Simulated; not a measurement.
Nb (bcc (W type)), relaxed and computed with several functionals (plane waves, PAW).

```
functional  a (Å)
----------  -----
LDA         3.248
PBE+D3(BJ)  3.267
PBE         3.309
r²SCAN      3.302
r²SCAN+D4   3.297
PBEsol      3.270
```

All cells were relaxed under the symmetry of their starts (and spin orders); stability against distortions was not tested throughout. Rows with no word on spin ran without spin polarisation. Spin–orbit coupling is left out wherever it is not named.

Potentials: the earlier of the program's two PAW sets. The files were generated under PBE; for other functionals the program regenerates the frozen cores, and for LDA and PBEsol the local potential too.

The program is a plane-wave DFT code.
